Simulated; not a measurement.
Mg3TiB4 and its competing phases

The calculation used DFT PBE, scalar-relativistic, plane waves, PAW. All cells share a 420 eV cutoff and Γ-centred k meshes spaced at most about 0.3 Å⁻¹ (about 0.25 or finer for metals, 2π included). No spin polarisation.

The zero of energy is the elements' standard structures at the same level; no fitted shifts are applied.

These are static total energies at zero pressure.

The competitors are the elements and 11 reference phases of this chemical system (from databases or known types, among them Mg2Ti, Mg7Ti, MgB2, MgB4, MgB7, MgTi, MgTi3, Ti3B), relaxed at the same level; other known phases may be missing.

The candidate was reached from: ordered mixture on the second sites of caesium chloride.

```
Mg Ti B
1.0
    -2.84395    2.84395    2.84395
     2.84395   -2.84395    2.84395
     2.84395    2.84395   -2.84395
Mg Ti B
3 1 4
Direct
  0.00000 0.50000 0.50000
  0.50000 0.00000 0.50000
  0.50000 0.50000 0.00000
  0.00000 0.00000 0.00000
  0.50000 0.00000 0.00000
  0.00000 0.50000 0.00000
  0.00000 0.00000 0.50000
  0.50000 0.50000 0.50000
```

Q: Where does it stand against these competitors?

A: Not stable. Its formation energy is 0.545 eV/atom. The lowest competing mixture at this composition is this:

| phase | space group | source | share of atoms | ΔE_f (eV/atom) |
| --- | --- | --- | --- | --- |
| Mg | - | element | 0.2500 | -0.0019 |
| MgB2 | P6/mmm (No. 191) | Materials Project | 0.3750 | -0.131 |
| TiB2 | P6/mmm (No. 191) | COD | 0.3750 | -1.067 |

The lowest database cell of Mg (-0.0019) lies slightly below the reference, hence the non-zero entry.

The mixture lies at -0.450 eV/atom, and the candidate lies 1.00 eV/atom above it (0.99 eV/atom from unrounded values). The candidate matches no cell in the subsets of the Crystallography Open Database and the Materials Project at hand. The margin is far too high for a likely synthesis.
